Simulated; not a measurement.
One compound in many structure types

Relaxing one composition in several structure types shows which are competitive, which pressure would favour, and how volume and gap change with structure.

The yardstick is Re, dhcp (α-La type). The reference is the lowest phase in the table, not rhenium's stable form in nature, which is hcp (Mg type) and is not among the rows.

Data:

Computed with a plane-wave PAW program. energy: r²SCAN, total energy at 0 K with the change to a 700 eV cutoff added (comparable within one formula alone); volume per atom: r²SCAN, relaxed cell; gap: r²SCAN.

The figures follow from the printed values by these rules: ΔE = E − E_ref; ΔV = V − V_ref; temperature scale ΔE/k_B = 11.605 K/meV × ΔE.

| crystal | E (eV/atom) | V (Å³/atom) | gap (eV) | ΔE (meV/atom) | ΔV (Å³/atom) | ΔE/k_B (K) |
|---|---|---|---|---|---|---|
| Re, 9R (Sm type) | −10880.804 | 14.71 | 0.00 | 13.0 | 0.03 | 150 |
| Re, bcc (W type) | −10880.531 | 14.84 | 0.00 | 286.0 | 0.16 | 3300 |
| Re, dhcp (α-La type), reference | −10880.817 | 14.68 | 0.00 | 0.0 | 0.00 | 0 |
| Re, fcc (Cu type) | −10880.752 | 14.75 | 0.00 | 65.0 | 0.07 | 750 |

Model phases, started by placing the elements on a structure type or from a typed cell, with no claim that they are known or stable: Re, bcc (W type); Re, fcc (Cu type). Both are one-atom cells held to cubic symmetry, which hides any instability to distortion; bcc rhenium is expected to have one. No claim is made that these are known or stable phases: Re, 9R (Sm type); Re, dhcp (α-La type). No gap (0.00) means none at this level, which can close a small real gap. Spin–orbit coupling is left out unless named.

Worked example:

Arithmetic for Re, 9R (Sm type):

ΔE = 1000 × (−10880.804 − (−10880.817)) = 13.0 meV/atom; ΔV = 14.71 − 14.68 = 0.03 Å³/atom; ΔE/k_B: 11.605 × 13.0 = 150 K.

Result:

By ΔE (lowest first): Re, dhcp (α-La type) (0.0 ± 5.0), Re, 9R (Sm type) (13.0 ± 5.0), Re, fcc (Cu type) (65.0 ± 5.0), Re, bcc (W type) (286.0 ± 5.0). The ± follows from allowances picked for this note (energy 0.004 eV/atom, 3 meV/atom on the figure itself), carried to first order and added in quadrature, each row's own inputs moving alone; ≈ joins neighbours closer than their two ± added in quadrature.

Wanted are low ΔE and low volume per atom; no other row betters these on both counts: Re, dhcp (α-La type) (0.0, 14.68). The reference is on the front.

No row is clearly denser than the reference, so pressure favours none of them.

Caveats:

Vibrational free energy is left out, and phases that were not computed could lie lower. Rows are a sample of the computed phases of this formula. Limits of the draw: a spread of over 30 meV/atom, none over 0.9 eV/atom above the reference, within 8 meV/atom of the lowest or within 3 meV/atom of a neighbour. As a rule kept out of such tables: 4f compounds, open-shell compounds run without a Hubbard term, cells found unstable in the tests at hand, cells close to a higher symmetry, and runs set to a pressure or over 12 % in volume from the crystal's fullest run.
